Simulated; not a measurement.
**Formation energy of AcAg in the CsCl-type structure**

Computed with an electronic-structure code (plane waves, PAW, 600 eV cutoff): PBEsol, scalar-relativistic, no spin polarisation, Γ-centred 8×8×8 mesh, 0.05 eV Gaussian smearing; PAW files: the program's generated set soft_2.

This is a trial structure made by placing the elements on a prototype's sites, so it needn't be the stable form.

Symmetry: Pm-3m, No. 221, cubic system. Conventional cell: a = 3.883 Å, b = 3.883 Å, c = 3.883 Å, α = 90.00°, β = 90.00°, γ = 90.00°. Ac (site symmetry m-3m) is surrounded by 8 Ag at 3.36 Å. Ag (site symmetry m-3m) has 8 Ac at 3.36 Å as nearest neighbours. (Neighbours are counted to 15 % beyond the shortest distance.)

The elements were computed in their standard states with the same datasets, cutoff and functional (metals past bismuth relaxed, though not below 94.5 % of their measured volumes, the rest of the way estimated from pressure and bulk modulus). Absolute energies hang on the potentials; compare differences alone.

Energy of the relaxed cell (2 atoms, smearing extrapolated to zero): -23381.116 eV. Elements, in eV/atom: Ac -15858.377, Ag -7522.251.

Problem. What is the formation energy?

Solution. [-23381.116 − (1 × -15858.377 + 1 × -7522.251)] / 2 = -0.24 eV/atom, or -23 kJ per mole of atoms.

The value is for 0 K, without zero-point energy. A negative value shows stability against the elements alone, not against other compounds or structures.

Scalar-relativistic only: spin–orbit splittings of the heavy atoms' levels are missing.

Time and hardware: 5 of the runs behind this (PBEsol single point; inputs of 2 atoms) took 3 to 8.6 s of wall time each (median 3.1 s), on 4 threads (processor not recorded). The program was a development build.
